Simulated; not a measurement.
CsGdS₂:
Space group R-3m, hexagonal axes (No. 166); a = b = 4.1341 Å, c = 24.2033 Å, α = β = 90.00°, γ = 120.00°

```json
[
 {"atom": "Cs", "site": "3a", "symmetry": "-3m", "x": "0.0000", "y": "0.0000", "z": "0.0000"},
 {"atom": "Gd", "site": "3b", "symmetry": "-3m", "x": "0.0000", "y": "0.0000", "z": "0.5000"},
 {"atom": "S", "site": "6c", "symmetry": "3m", "x": "0.0000", "y": "0.0000", "z": "0.2276"}
]
```
(The calculation used a cell of 4 atoms; values per cell refer to that cell.)
The run is spin-polarised.

Relaxed at zero pressure with r²SCAN (plane waves, PAW).

Problem. The volume is lowered by 9 % and shape and atoms relax at that volume. What pressure results, and how do the axes share the change?

Solution. 5.0 GPa; a -3.3 %, b -3.3 %, c -2.7 %; the energy rises by 39 meV/atom.

Problem. The gap sampled on the k-mesh is 2.25 eV before. And after?

Solution. 2.01 eV.

Problem. Give the new structure.

Solution. 
Space group R-3m, hexagonal axes (No. 166); a = 3.9971 Å, b = 3.9971 Å, c = 23.5607 Å, α = 90.00°, β = 90.00°, γ = 120.00°

| atom | site | symmetry | x | y | z |
|---|---|---|---|---|---|
| Cs | 3a | -3m | 0.0000 | 0.0000 | 0.0000 |
| Gd | 3b | -3m | 0.0000 | 0.0000 | 0.5000 |
| S | 6c | 3m | 0.0000 | 0.0000 | 0.2298 |

The phase is kept; no other phase was compared at this pressure.

The workflow started from a Materials Project entry (that database holds measured and hypothetical structures alike); the Crystallography Open Database files this formula in space group No. 166, but the cells were not matched. Its standing as an ambient phase is unchecked. The cell was relaxed with r²SCAN under the symmetry of its start; its stability against distortions is not shown here. Magnetic state: ferromagnetic, which is not the lowest found. Of 4 collinear orders compared on coarse meshes, two antiferromagnetic ones came out marginally lower in energy, with a gap of about 2.5 eV against 2.3 eV for the ferromagnet, so the gaps above hold for ferromagnetic order only. The 4f shell is in the valence, and the state reached may lie above the lowest one. Other orbital occupations within this spin state were not tried. No Hubbard U is applied. Scalar-relativistic: spin–orbit coupling is off unless named, which matters more the heavier the elements.

Potentials: the later of the program's two PAW sets.
